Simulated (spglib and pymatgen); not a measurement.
A powder of Ti4AlN3 is hexagonal.

Simulated powder pattern, Ag Kα, λ = 0.560885 Å (kinematic, ideal powder, no thermal factors, no anomalous dispersion; the 18 strongest lines at most, above 1 %, up to 2θ = 30°):

```csv
2θ (°),I/Imax (%)
2.75,58
5.49,12
12.53,11
12.76,18
13.62,30
13.76,31
14.24,68
14.95,100
15.76,13
19.65,16
20.75,13
21.66,49
23.04,8.4
24.23,9.0
25.44,14
25.75,28
26.02,9.9
26.43,15
```

### Question
Assign Miller indices and find the cell.

### Answer
Centring P, a = 2.985 Å, b = 2.985 Å, c = 23.416 Å, α = 90.00°, β = 90.00°, γ = 120.00°. Lines: 2.75° (0002), 5.49° (0004), 12.53° (1 0 -1 1), 12.76° (1 0 -1 2), 13.62° (1 0 -1 4), 13.76° (0 0 0 10), 14.24° (1 0 -1 5), 14.95° (1 0 -1 6), 15.76° (1 0 -1 7), 19.65° (1 0 -1 11), 20.75° (1 0 -1 12), 21.66° (1 1 -2 0), 23.04° (1 0 -1 14), 24.23° (1 0 -1 15), 25.44° (1 0 -1 16), 25.75° (1 1 -2 10), 26.02° (2 0 -2 5), 26.43° (2 0 -2 6). The structure behind the pattern has space group P6₃/mmc (No. 194); the lines alone need not fix it.

The structure is the DFT-relaxed one (GGA, GGA+U or r2SCAN) of Materials Project entry mp-568934. Analysis: spglib and pymatgen, 0.01 Å.
